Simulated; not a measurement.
A starting guess for AgPt:

```
CELL_PARAMETERS angstrom
      2.84257     0.00000     0.00000
      0.00000     2.84257     0.00000
      0.00000     0.00000     4.02000
ATOMIC_POSITIONS crystal
  Ag 0.00000 0.00000 0.00000
  Pt 0.50000 0.50000 0.50000
```

What pressure does PBE in a plane-wave PAW code find here?

3.0 GPa.

Cell and atoms are relaxed under the start's symmetry. What changes?

The volume grows by 2.1 % and the energy changes by -16 meV/atom; space group P4/mmm. Structure at the end of this first relaxation, on a 12 × 12 × 8 k-mesh:
```
CELL_PARAMETERS angstrom
      2.78754     0.00000     0.00000
      0.00000     2.78754     0.00000
      0.00000     0.00000     4.26820
ATOMIC_POSITIONS crystal
  Ag 0.00000 0.00000 0.00000
  Pt 0.50000 0.50000 0.50000
```

The start of the workflow was typed in or built on a structure type; neither database checked (COD, Materials Project) lists it. Whether it is the stable phase at ambient conditions was not checked. Symmetry was held in the PBE relaxation; its stability against distortions is not shown here. The run is not spin-polarised. Scalar-relativistic: spin–orbit coupling is off unless named, which matters more the heavier the elements.

Potentials: the earlier of the program's two PAW sets.
